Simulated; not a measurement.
PbSe (rock salt, space group No. 225) at seven volumes, r²SCAN in a plane-wave PAW code, scaled uniformly. One row is withheld.

| V (Å³/atom) | P (GPa) | gap on the k-mesh (eV) |
|---|---|---|
| 26.819 | 5.97 | 0.31 |
| 27.703 | ? | ? |
| 28.587 | 1.68 | 0.56 |
| 29.471 | 0.00 | 0.66 |
| 30.355 | -1.43 | 0.76 |
| 31.239 | -2.64 | 0.84 |
| 32.124 | -3.67 | 0.90 |

Question: Fit the shown pressures and predict the withheld one.

Answer: P = (3/2)B₀(x^(7/2) − x^(5/2))[1 + (3/4)(B′ − 4)(x − 1)] with x = (V₀/V)^(2/3). Least squares on the six rows gives V₀ = 29.471 Å³/atom, B₀ = 51.5 GPa, B′ = 4.39. At V = 27.703, x = 1.0421 and P = 3.65 GPa. The run itself gave 3.65 GPa.

Question: Do the same for the gap.

Answer: A parabola in y = ln(V/V₀) gives E_g = 0.66 + (3.2)y + (-6)y² eV; at y = -0.0619 that is 0.44 eV. The run gave 0.45 eV.

Space group Fm-3m (rock salt). Symmetry was held in the r²SCAN relaxation; of distortions, only those at the zone centre were tested. Spin–orbit coupling is left out wherever it is not named.

Potentials: the later of the program's two PAW sets.
